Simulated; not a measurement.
A run. Input:

Input:
```yaml
crystal:
  lattice:
    - [3.0661274789, 1.7702295253, 3.9651716215]
    - [-3.0661274789, 1.7702295253, 3.9651716215]
    - [0.0, -3.5404590506, 3.9651716215]
  atoms:
    - { symbol: B, position: [0.0150990003, 0.0150990003, 0.3249443255] }
    - { symbol: B, position: [0.9849009997, 0.9849009997, 0.6750556745] }
    - { symbol: B, position: [0.3249443255, 0.0150990003, 0.0150990003] }
    - { symbol: B, position: [0.6750556745, 0.9849009997, 0.9849009997] }
    - { symbol: B, position: [0.0150990003, 0.3249443255, 0.0150990003] }
    - { symbol: B, position: [0.9849009997, 0.6750556745, 0.9849009997] }
    - { symbol: B, position: [0.8217365117, 0.2727443502, 0.8217365117] }
    - { symbol: B, position: [0.1782634883, 0.7272556498, 0.1782634883] }
    - { symbol: B, position: [0.8217365117, 0.8217365117, 0.2727443502] }
    - { symbol: B, position: [0.1782634883, 0.1782634883, 0.7272556498] }
    - { symbol: B, position: [0.2727443502, 0.8217365117, 0.8217365117] }
    - { symbol: B, position: [0.7272556498, 0.1782634883, 0.1782634883] }
    - { symbol: As, position: [0.6003568604, 0.6003568604, 0.6003568604] }
    - { symbol: As, position: [0.3996431396, 0.3996431396, 0.3996431396] }
kpoints:
  mp_grid: { grid: [6, 6, 6] }
hamiltonian:
  xc: r2scan
  pseudopotentials: { kind: paw }
scf:
  occupations: { method: gaussian, width: 0.01 }
relax:
  f_tol: 0.01
  max_steps: 60
  cell: { stress_tol: 0.03 }
output: { eigenvalues: true }
```

Output (shortened):

```
Pseudopotential: B, paw, valence charge 3
Pseudopotential: As, paw, valence charge 15
Functional definition: r2SCAN
Crystal: 14 atoms, lattice volume = 129.132 Å³
Basis set: ecut = 500 eV, 3285 PW (Γ), exchange–correlation on 160×160×160 points (64 copies of the dense FFT grid, shifted against one another)
Bands: 47, of which v1, the nominal top of the filled ones, is band 33 counted from 1 (32 counted from 0)
Symmetry: 12 space group operations
Space group: R-3m (ITA 166), of the structure as read, at distance tolerance 5.1e-5 Å
k-points: 32 of 216
SCF iter   1: F=—  HF=-11610.438435 eV  |F-HF|=—  |Δ(HF+E_count)|=         —  Δρ=6.53e-3  dr2=5.21e-2  dr2_τ=1.64e0  ethr=1.77e-3  ⟨swp⟩=6.2  Hψ=6652  notcnv=0  defer=51
preconditioner: auto → Resta (q_TF=auto, 2.440 Å⁻¹)
SCF iter   2: F=—  HF=-11610.743235 eV  |F-HF|=—  |Δ(HF+E_count)|=   3.05e-1  Δρ=4.46e-3  dr2=2.02e-2  dr2_τ=1.90e-4  ethr=7.90e-5  ⟨swp⟩=3.0  Hψ=2905  notcnv=0  defer=235
SCF iter   3: F=—  HF=-11610.743416 eV  |F-HF|=—  |Δ(HF+E_count)|=   1.81e-4  Δρ=6.73e-4  dr2=6.08e-4  dr2_τ=7.61e-5  ethr=3.06e-5  ⟨swp⟩=3.1  Hψ=2273  notcnv=0  defer=235
SCF iter   4: F=—  HF=-11610.742899 eV  |F-HF|=—  |Δ(HF+E_count)|=   5.17e-4  Δρ=3.11e-4  dr2=9.82e-5  dr2_τ=9.12e-6  ethr=9.21e-7  ⟨swp⟩=2.0  Hψ=2538  notcnv=0  defer=235
SCF iter   5: F=—  HF=-11610.742917 eV  |F-HF|=—  |Δ(HF+E_count)|=   1.84e-5  Δρ=1.03e-4  dr2=1.20e-5  dr2_τ=3.63e-7  ethr=1.49e-7  ⟨swp⟩=2.0  Hψ=1978  notcnv=0  defer=235
SCF iter   6: F=—  HF=-11610.742923 eV  |F-HF|=—  |Δ(HF+E_count)|=   6.02e-6  Δρ=1.89e-5  dr2=4.27e-7  dr2_τ=1.50e-8  ethr=1.82e-8  ⟨swp⟩=2.0  Hψ=1946  notcnv=0  defer=235
SCF iter   7: F=-11610.742924 eV  HF=-11610.742924 eV  |F-HF|=3.08e-9  |Δ(HF+E_count)|=   3.79e-7  Δρ=2.85e-6  dr2=7.63e-9  dr2_τ=4.62e-10  ethr=1.52e-10  ⟨swp⟩=11.0  Hψ=7210  notcnv=0
SCF 1 converged in 7 iterations: F = -11610.742924 eV  dr2 = 7.63e-9
relax step   1: F+E_penalty+E_count = -11610.74292388 eV  Δ(F+E_penalty+E_count) = +0.000e0 eV  max|allowed force component| = 4.210e-3 eV/Å  Δτ_max = 0.0000 Å  P = +0.001 GPa  Ω = 129.132 Å³  (7 SCF iters, dr2 threshold 1.00e-7 eV, accepted)
Crystal: 14 atoms, lattice volume = 129.132 Å³
iter 1 solved again at ethr=3.08e-7 eV; its pass at ethr=3.10e-3 eV (dr2=2.03e-4 eV) is discarded
SCF iter   1: F=—  HF=-11610.742924 eV  |F-HF|=—  |Δ(HF+E_count)|=         —  Δρ=2.95e-6  dr2=7.51e-9  dr2_τ=5.32e-10  ethr=3.08e-7  ⟨swp⟩=4.3  Hψ=10991  notcnv=0
preconditioner: auto → Resta (q_TF=auto, 2.440 Å⁻¹)
SCF iter   2: F=—  HF=-11610.742924 eV  |F-HF|=—  |Δ(HF+E_count)|=   4.23e-7  Δρ=1.75e-6  dr2=3.17e-9  dr2_τ=6.82e-11  ethr=1.14e-11  ⟨swp⟩=3.0  Hψ=3293  notcnv=0
SCF iter   3: F=—  HF=-11610.742924 eV  |F-HF|=—  |Δ(HF+E_count)|=   1.27e-9  Δρ=9.38e-7  dr2=9.24e-10  dr2_τ=2.09e-11  ethr=4.81e-12  ⟨swp⟩=2.1  Hψ=2547  notcnv=0
SCF iter   4: F=-11610.742924 eV  HF=-11610.742924 eV  |F-HF|=9.09e-12  |Δ(HF+E_count)|=  7.28e-10  Δρ=1.15e-7  dr2=1.47e-11  dr2_τ=1.65e-12  ethr=1.00e-12  ⟨swp⟩=3.2  Hψ=5983  notcnv=0
SCF 2 converged in 4 iterations: F = -11610.742924 eV  dr2 = 1.47e-11
relax step   2: F+E_penalty+E_count = -11610.74292388 eV  Δ(F+E_penalty+E_count) = -2.152e-9 eV  max|allowed force component| = 4.222e-3 eV/Å  Δτ_max = 0.0000 Å  P = +0.001 GPa  Ω = 129.132 Å³  stress off target by 1.38e-2 GPa  SCF on the basis re-selected at …
basis re-selected at this cell: Δ(F+E_penalty+E_count) = -2.152e-9 eV, ΔP =  0.000 GPa vs the last step
the relaxation is at rest under the 12 symmetry operations that the run kept from its start: a minimum is not shown …
SCF converged after 4 iterations
Stability not checked: this state was not tested for a lower state beside it, because too few of the mixer's solves of this state at the end of the SCF gave a …
Free energy (F): -11610.742924 eV
Harris-Foulkes:  -11610.742924 eV  (|F-HF|=9.09e-12)
Internal energy: -11610.742924 eV  (E = F + TS)
E sigma→0 (E₀):  -11610.742924 eV
Fermi energy:    9.732274 eV
--- Per-component energies (eV) ---
  E_band       = -420.358725
  E_kinetic    = 801.478419
  E_local      = -4296.917899  (includes V_loc(G=0)·N_el)
  E_nonlocal   = -1205.403509
  E_hartree    = 2256.772899
  E_xc         = -528.563906
  E_vxc        = -668.311224  (∫ρ·V_xc dr)
  E_paw        = -4658.232428  (= ΣΔE_a)
  E_vpaw       = 403.074745  (= ΣTr[D̂ρ^β])
  E_aug_tail   = -0.000031  (compensation charges beyond the density's cutoff)
  E_vtau       = 32.174929  (kinetic-family band-sum trace: ∫τ·v_τ [+ j·A + Jᵃ·Aᵃ] dr)
  E_ewald      = -3976.740349
  E_core_change = -3.136120  (= ΣΔE_core)
  E_smearing   =  0.000000  (= −TS)
  E_closure    = 0.000000  (closes the sum)
  Σ components = -11610.742924   (vs F -11610.742924, Δ=0.00e0)
  [band-id]    e_kinetic+e_local+e_nonlocal+2·e_hartree+e_vxc+e_vpaw+e_augmentation_tail+e_vtau = -420.358773   (vs E_band -420.358725, Δ=-4.76e-5)
--- Forces (eV/Å), atoms counted from 1 ---
  atom   1  B      0.00000000    -0.00100515    -0.00341738
  atom   2  B      0.00000000     0.00100515     0.00341738
  atom   3  B      0.00087048     0.00050257    -0.00341738
  atom   4  B     -0.00087048    -0.00050257     0.00341738
  atom   5  B     -0.00087048     0.00050257    -0.00341738
  atom   6  B      0.00087048    -0.00050257     0.00341738
  atom   7  B      0.00252622    -0.00145852     0.00114251
  atom   8  B     -0.00252622     0.00145852    -0.00114251
  atom   9  B      0.00000000     0.00291703     0.00114251
  atom  10  B      0.00000000    -0.00291703    -0.00114251
  atom  11  B     -0.00252622    -0.00145852     0.00114251
  atom  12  B      0.00252622     0.00145852    -0.00114251
  atom  13  As     0.00000000     0.00000000     0.00422203
  atom  14  As     0.00000000     0.00000000    -0.00422203
  max |Σ_I F_I| component: 1.73e-17 eV/Å
--- Stress (GPa, compression-positive) ---
       -0.005918       0.000000       0.000000
        0.000000      -0.005918       0.000000
        0.000000       0.000000       0.013794
  P = ⅓ Tr σ = 0.0007 GPa (0.007 kbar)
--- Band table (eV; the first three rows and the last of 32) ---
  k-point 0: bands = ["-27.2152", "-27.1176", "-27.1176", "-27.0641", "-27.0641", "-27.0578", "-27.0207", "-27.0207", "-27.0156", "-27.0156", "-7.2582", "-3.9906", "-2.3972", "-2.3972", "-2.2112", "-1.0608", "0.4642", "0.4642", "1.7537", "1.7537", "2.3516", …
  k-point 1: bands = ["-27.2152", "-27.1177", "-27.1176", "-27.0641", "-27.0640", "-27.0578", "-27.0208", "-27.0205", "-27.0157", "-27.0155", "-7.1478", "-4.3562", "-2.4014", "-2.3384", "-2.1080", "-1.3210", "0.5670", "0.8034", "1.5046", "2.0992", "2.4592", …
  k-point 2: bands = ["-27.2152", "-27.1178", "-27.1176", "-27.0642", "-27.0640", "-27.0578", "-27.0209", "-27.0202", "-27.0160", "-27.0153", "-6.8544", "-5.0323", "-2.4249", "-2.4063", "-1.7791", "-1.6284", "0.6286", "0.9848", "1.3977", "2.3951", "2.9864", …
  k-point 31: bands = ["-27.2152", "-27.1179", "-27.1179", "-27.0641", "-27.0641", "-27.0579", "-27.0201", "-27.0201", "-27.0159", "-27.0159", "-6.5291", "-4.5303", "-2.7121", "-2.7121", "-2.6370", "-2.6044", "0.1969", "0.1969", "2.6797", "2.6797", "3.1457", …
--- Relaxed structure (1 steps of the walk, 1 accepted, 1 SCFs on fresh bases) ---
  F+E_penalty+E_count = -11610.74292388 eV   max|allowed force component| = 4.222e-3 eV/Å   (the final SCF, on the basis selected at the relaxed cell)
  cell:  # Å, volume = 129.1317 Å³
    - [3.066127478889068, 1.7702295253063118, 3.9651716215]
    - [-3.066127478889068, 1.7702295253063118, 3.9651716215]
    - [0.0, -3.5404590506126237, 3.9651716215]
  atoms:
    - { symbol: B, position: [0.015099000300000054, 0.015099000300000054, 0.3249443255] }
    - { symbol: B, position: [0.9849009997000001, 0.9849009997000001, 0.6750556745000001] }
    - { symbol: B, position: [0.3249443255000001, 0.015099000299999984, 0.015099000299999998] }
    - { symbol: B, position: [0.6750556745000001, 0.9849009997000001, 0.9849009997000001] }
    - { symbol: B, position: [0.015099000299999984, 0.3249443255000001, 0.015099000299999998] }
    - { symbol: B, position: [0.9849009997000001, 0.6750556745000001, 0.9849009997000001] }
    - { symbol: B, position: [0.8217365117, 0.27274435020000004, 0.8217365117000001] }
    - { symbol: B, position: [0.1782634883, 0.7272556498, 0.17826348830000002] }
    - { symbol: B, position: [0.8217365117000002, 0.8217365117000002, 0.27274435020000015] }
    - { symbol: B, position: [0.17826348830000005, 0.17826348830000005, 0.7272556498000001] }
    - { symbol: B, position: [0.27274435020000004, 0.8217365117, 0.8217365117000001] }
    - { symbol: B, position: [0.7272556498, 0.1782634883, 0.17826348830000002] }
    - { symbol: As, position: [0.6003568604000001, 0.6003568604000001, 0.6003568604000001] }
    - { symbol: As, position: [0.39964313960000003, 0.39964313960000003, 0.39964313960000003] }
```

Cost: roughly 40 core-seconds on shared cores.

The workflow started from a Materials Project entry (that database holds measured and hypothetical structures alike); the Crystallography Open Database copy checked does not list it. Whether it is the stable phase at ambient conditions was not checked. Symmetry was held in the r²SCAN relaxation; its stability against distortions is not shown here. Scalar-relativistic: spin–orbit coupling is off unless named, which matters more the heavier the elements.

Potentials: the later of the program's two PAW sets.

The program is a plane-wave DFT code.
